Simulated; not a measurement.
This cell of InAgSe2 (chalcopyrite) is off equilibrium:

```yaml
crystal:
  lattice:
    - [-2.94720, 2.94720, 5.78009]
    - [2.94720, -2.94720, 5.78009]
    - [2.94720, 2.94720, -5.78009]
  atoms:
    - { symbol: Ag, position: [0.75000, 0.25000, 0.50000] }
    - { symbol: Ag, position: [0.00000, 0.00000, 0.00000] }
    - { symbol: In, position: [0.25000, 0.75000, 0.50000] }
    - { symbol: In, position: [0.50000, 0.50000, 0.00000] }
    - { symbol: Se, position: [0.12206, 0.12500, 0.49706] }
    - { symbol: Se, position: [0.62794, 0.62500, 0.50294] }
    - { symbol: Se, position: [0.37500, 0.87794, 0.00294] }
    - { symbol: Se, position: [0.87500, 0.37206, 0.99706] }
```

These are PBEsol (plane waves to 420 eV, PAW, scalar-relativistic) values and carry that method's errors. k mesh 8×8×8 (Γ-centred), Fermi-Dirac smearing 0.05 eV. The energy includes the smearing's −TS. Stress and pressure are positive under compression. InAgSe2 was relaxed with its symmetry unable to fall. Relaxed InAgSe2 has the space group of a phase filed in the COD or a table of measured cells, and wasn't matched to it further.

Problem. Give the stress tensor in GPa and the pressure.

Solution. 
```
    5.6      0.0      0.0
    0.0      5.6      0.0
    0.0      0.0      5.5
```
The pressure, a third of the trace, is 5.6 GPa.

Problem. It is the relaxed cell scaled evenly to V/V₀ = 0.920, atoms relaxed where free. What is its energy relative to the relaxed cell?

Solution. 34.8 meV/atom.

(A scan under strain: stresses follow from slopes of the energy per volume, elastic moduli from its curvatures.)
